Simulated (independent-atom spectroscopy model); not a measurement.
**Electron backscattering and penetration of La₄CdCo**

Material: La₄CdCo, density 6.94 g/cm³ (from a DFT-relaxed cell). Monte Carlo simulation with 6000 electron tracks, free-atom Dirac elastic cross sections and the Joy-Luo stopping power; no straggling, secondaries or channelling.

Beam tilt 0° from the normal.

| beam (keV) | backscatter coefficient | mean exit energy / beam energy | depth holding 99 % of tracks (nm) | median deposition depth (nm) | radius holding 90 % of exits (nm) |
| --- | --- | --- | --- | --- | --- |
| 3 | 0.40 | 0.73 | 81 | 23 | 37 |
| 25 | 0.43 | 0.74 | 2000 | 580 | 1100 |
| 50 | 0.42 | 0.75 | 6200 | 1800 | 3400 |

Run: 2.7 s of CPU time on 1 thread of Intel(R) Xeon(R) Processor @ 2.60GHz (shared host), peak memory 0.87 GiB.
